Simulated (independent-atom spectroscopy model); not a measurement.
Calculated: refractive index n = 1 − δ + i β from Henke atomic scattering factors, independent atoms; the tables cover 30 eV to 30 keV.

The intended calculation: Ho₃Th, density 9.478 g/cm³, photon energy 2293.2 eV.

Q: The run returned δ = 2.459e-01 and β = 9.873e-02. What was wrong with the input?

A: The density was typed in kg/m³, 1000 times too large, and δ and β scale with it. The sound input gives δ = 2.459e-04 and β = 9.873e-05. The typed input was:

```yaml
formula: Ho3Th
density: 9478   # g/cm3
photon_energy: 2293.2   # eV
```
